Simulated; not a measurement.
ZrS$_{2}$ (CdI2 type)

```xyz
3
Lattice="3.6348 0.0000 0.0000 -1.8174 3.1478 0.0000 0.0000 0.0000 5.7197" Properties=species:S:1:pos:R:3 pbc="T T T"
Zr     0.0000     0.0000     0.0000
S      0.0000     2.0986     1.4604
S      1.8174     1.0493     4.2592
```

In this cell atom 3 (S, nearest neighbour Zr at 2.557 Å; its periodic images, 3.6 Å or more away, move with it) is moved by s towards the nearest neighbour, unit vector (0.711, -0.410, 0.571); all other atoms and the cell stay fixed.

Calculation: PBE-D3(BJ) (plane waves to 420 eV, PAW, scalar-relativistic). k mesh 8×8×5 (Γ-centred), Fermi-Dirac smearing 0.05 eV. Energies are smeared free energies. Compression counts positive. F∥ is the force on the atom along that direction. F⊥ is the part of the force across the line. ZrS2 is run without spin polarisation. ZrS2 was relaxed with its symmetry unable to fall. ΔE is measured from the undisplaced structure.

| s (Å) | ΔE (eV/cell) | |F⊥| (eV/Å) | F∥ (eV/Å) | P (GPa) |
|---|---|---|---|---|
| -0.260 | 0.152 | 0.703 | 1.004 | -3.20 |
| -0.208 | 0.103 | 0.553 | 0.871 | -2.68 |
| -0.156 | 0.062 | 0.408 | 0.714 | -2.11 |
| -0.104 | 0.029 | 0.267 | 0.525 | -1.48 |
| -0.052 | 0.008 | 0.131 | 0.291 | -0.78 |
| 0.000 | 0.000 | 0.002 | 0.001 | 0.01 |
| 0.052 | 0.009 | 0.122 | -0.359 | 0.91 |
| 0.104 | 0.039 | 0.239 | -0.807 | 1.94 |
| 0.156 | 0.095 | 0.350 | -1.359 | 3.13 |
| 0.208 | 0.182 | 0.455 | -2.036 | 4.50 |
| 0.260 | 0.309 | 0.554 | -2.862 | 6.09 |

Summary:

| Quantity | Value |
|---|---|
| Energy at s = 0.260 Å | 309 meV/cell |
| Force along the line at s = -0.260 Å | 1.00 eV/Å |
| Symmetry of the curve | not even: the positive side lies higher at ±0.260 Å |
| Shape of the curve | a single well with its minimum at or next to zero displacement |
| Force constant k = d²E/ds² at s = 0 (finite differences) | 6.21 eV/Å² |
| Harmonic estimate at the end of the scan | ½ks² = 210 meV/cell against the computed 309 meV/cell, so the well is stiffer than harmonic there |

(For displaced atoms, the force is minus the slope of the energy, and its curvature is a force constant, which sets phonon frequencies.)
